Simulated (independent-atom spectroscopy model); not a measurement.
Calculated for a thin film: kinematic factor at the mean atomic weight, Rutherford cross section in the laboratory frame with L'Ecuyer screening, area = atoms × cross section. Energy loss, isotope splitting and nuclear resonances are left out, resolution is ideal, and atoms about as light as the ion give no peak. Conditions: 2 MeV ⁴He ions, scattering angle 160°.

Question: Every element of the compound shows at least one peak. Which elements are present, and in what ratio?

| energy (keV) | relative intensity |
| --- | --- |
| 742 | 19.5 |
| 1356 | 33.6 |
| 1514 | 38.2 |
| 1701 | 100.0 |

In this model the signal per atom, relative to the largest, is 0.0324 for the peak at 742, 0.224 for the peak at 1356, 0.382 for the peak at 1514, 1.00 for the peak at 1701.

Answer: Ca₃Fe₂Mo₂O₁₂. Assignments: 742 O, 1356 Ca, 1514 Fe, 1701 Mo. Intensity over signal per atom gives O 19.5/0.0324 ≈ 600, Ca 33.6/0.224 ≈ 150, Fe 38.2/0.382 ≈ 100, Mo 100.0/1.00 ≈ 100, in the ratio 12 : 3 : 2 : 2.
